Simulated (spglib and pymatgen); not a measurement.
```cif
data_Ca6Si12
_chemical_formula_sum 'Ca6 Si12'
_space_group_name_H-M_alt 'R-3m :H'
_space_group_IT_number 166
_space_group_name_Hall '-R 3 2"'
_cell_length_a 3.86961
_cell_length_b 3.86961
_cell_length_c 30.34778
_cell_angle_alpha 90.000
_cell_angle_beta 90.000
_cell_angle_gamma 120.000
loop_
_atom_site_label
_atom_site_type_symbol
_atom_site_symmetry_multiplicity
_atom_site_Wyckoff_symbol
_atom_site_fract_x
_atom_site_fract_y
_atom_site_fract_z
_atom_site_occupancy
Ca1 Ca 6 c 0.00000 0.00000 0.07992 1
Si1 Si 6 c 0.00000 0.00000 0.34653 1
Si2 Si 6 c 0.00000 0.00000 0.18231 1
```

Task: Do the factor-group analysis of the Γ-point phonons.

Result: Point group -3m, 6 atoms in the primitive cell, 18 modes. Γ = 3A1g + 3Eg + 3A2u + 3Eu. Acoustic: A2u + Eu. IR active: 2A2u + 2Eu. Raman active: 3A1g + 3Eg. Silent: none. (Labels as in phonopy's character tables, standard setting.)

Task: State what symmetry allows for the dielectric, piezoelectric and elastic tensors.

Result: 
```
Property                                                                                              Result
------------------------  ----------------------------------------------------------------------------------
Point group                                                                                              -3m
Centre of inversion                                                                                      yes
Chiral (Sohncke) group                                                                                    no
Spontaneous polarisation                                                                           forbidden
Dielectric tensor                                                      2 independent; non-zero ε11, ε22, ε33
Piezoelectric tensor                                                                                all zero
Elastic tensor            6 independent; non-zero C11, C12, C13, C14, C22, C23, C24, C33, C44, C55, C56, C66
```

(Cartesian frame: a along x, b in the xy plane; Voigt indices.)

Coordinates from mp-2699 of the Materials Project (computed, not measured). Analysis: spglib and pymatgen, 0.01 Å.
